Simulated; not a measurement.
One crystal and one scan (scan of one atom of the cell) at two levels, PBE (plane waves to 420 eV, PAW, scalar-relativistic) and r2SCAN (plane waves to 500 eV, PAW, scalar-relativistic), each from its own relaxed cell and on its own mesh. The cell shown is that of PBE.

Starting cell, MgSe (rock salt):

```
CELL_PARAMETERS angstrom
      0.00000     2.75415     2.75415
      2.75415     0.00000     2.75415
      2.75415     2.75415     0.00000
ATOMIC_POSITIONS crystal
  Se 0.00000 0.00000 0.00000
  Mg 0.50000 0.50000 0.50000
```

In each cell atom 2 (Mg, nearest neighbour Se at 2.754 Å; its periodic images, 3.9 Å or more away, move with it) moves by s·(1.000, 0.000, 0.000) (along Cartesian x), the rest being held.

The energy includes the smearing's −TS. MgSe was relaxed with its symmetry unable to fall. The PAW data are the program's earlier set. Percentages come from the unrounded values. Both scans cover s from -0.550 to 0.550 Å.

| quantity | PBE | r2SCAN | PBE − r2SCAN |
|---|---|---|---|
| Lattice constant a (Å) | 5.508 | 5.473 | +0.035 (+0.6 %) |
| Band gap of the relaxed cell, no spin-orbit coupling (eV) | 1.77 | 2.48 | -0.71 (-29 %) |
| Energy at s = 0.550 Å (meV/cell) | 628 | 688 | -60 (-8.7 %) |
| Force along the line at s = -0.550 Å (eV/Å) | 3.529 | 3.835 | -0.306 (-8.0 %) |
| Force constant k = d²E/ds² at s = 0 (finite differences) (eV/Å²) | 2.03 | 2.29 | -0.26 (-11 %) |
| Zone-centre optical wavenumber from k (transverse: no LO-TO term) (cm⁻¹) | 172 | 183 | -11 (-6 %) |

PBE gives the higher value for: lattice constant a. PBE gives the lower value for: band gap of the relaxed cell, no spin-orbit coupling; energy at s = 0.550 Å; force along the line at s = -0.550 Å; force constant k = d²E/ds² at s = 0; zone-centre optical wavenumber from k. Both give the same symmetry of the curve: even: the same for both signs. Neither level is exact: the differences show how much the result hangs on the functional.

ΔE (meV/cell), each from the undisplaced structure of its own level:

```csv
s (Å),PBE,r2SCAN
-0.550,628,688
-0.440,325,358
-0.330,150,167
-0.220,57,64
-0.110,13,14
0.000,0,0
0.110,13,14
0.220,57,64
0.330,150,167
0.440,325,358
0.550,628,688
```

(For displaced atoms, the force is minus the slope of the energy, and its curvature is a force constant, which sets phonon frequencies.)
